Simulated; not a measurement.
Data:

CoO:
```
CELL_PARAMETERS angstrom
      3.15997     0.00000     0.00000
      0.00000     3.15997     0.00000
      0.00000     0.00000     4.22421
ATOMIC_POSITIONS crystal
  Co 0.00000 0.00000 0.00000
  O  0.50000 0.00000 0.25000
  Co 0.50000 0.50000 0.50000
  O  0.00000 0.50000 0.75000
```
The run is spin-polarised.

This is the PBEsol-relaxed structure.

Task: All from PBEsol (plane waves, PAW), unless another level is named. Predict the magnetic order.

Result: antiferromagnetic.

Space group I-4m2. The start of the workflow was typed in or built on a structure type; neither database checked (COD, Materials Project) lists it. It is not the phase usual at ambient conditions (space group No. 225). Symmetry was held in the PBEsol relaxation, as lowered by the spin order; whether a distortion lowers the energy is not shown. Spin order of the final state: antiferromagnetic, chosen from 5 collinear starts compared on coarse meshes (ties went to the first, and starts can fall back to one state), not a proven ground state. No Hubbard U is applied.

Potentials: the later of the program's two PAW sets.
